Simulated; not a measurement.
Cs2HgSe2:
Space group Pbam (No. 55); a = 8.3187 Å, b = 10.4689 Å, c = 4.7999 Å, α = β = γ = 90.00°

| atom | site | symmetry | x | y | z |
|---|---|---|---|---|---|
| Hg | 2a | ..2/m | 0.0000 | 0.0000 | 0.0000 |
| Cs | 4h | ..m | 0.1072 | 0.3330 | 0.5000 |
| Se | 4g | ..m | 0.2679 | 0.0936 | 0.0000 |

Relaxed at zero pressure with DFT-r²SCAN with PAW potentials.

Question: The volume is raised by 9 % and shape and atoms relax at that volume. What pressure results, and how do the axes share the change?

Answer: -0.9 GPa; a 2.8 %, b 3.0 %, c 2.9 %; the energy rises by 12 meV/atom.

Question: The gap sampled on the k-mesh is 2.27 eV before. And after?

Answer: 2.19 eV.

Question: Give the new structure.

Answer: 
Space group Pbam (No. 55); a = 8.5514 Å, b = 10.7826 Å, c = 4.9415 Å, α = 90.00°, β = 90.00°, γ = 90.00°

```json
[
 {"atom": "Hg", "site": "2a", "symmetry": "..2/m", "x": "0.0000", "y": "0.0000", "z": "0.0000"},
 {"atom": "Cs", "site": "4h", "symmetry": "..m", "x": "0.1097", "y": "0.3339", "z": "0.5000"},
 {"atom": "Se", "site": "4g", "symmetry": "..m", "x": "0.2612", "y": "0.0917", "z": "0.0000"}
]
```

The phase is kept; no other phase was compared at this pressure.

The workflow started from an entry of the Crystallography Open Database (COD, 100 K). Whether it is the stable phase at ambient conditions was not checked. Symmetry was held in the r²SCAN relaxation; its stability against distortions is not shown here. Scalar-relativistic: spin–orbit coupling is off unless named, which matters more the heavier the elements.

Potentials: the later of the program's two PAW sets.
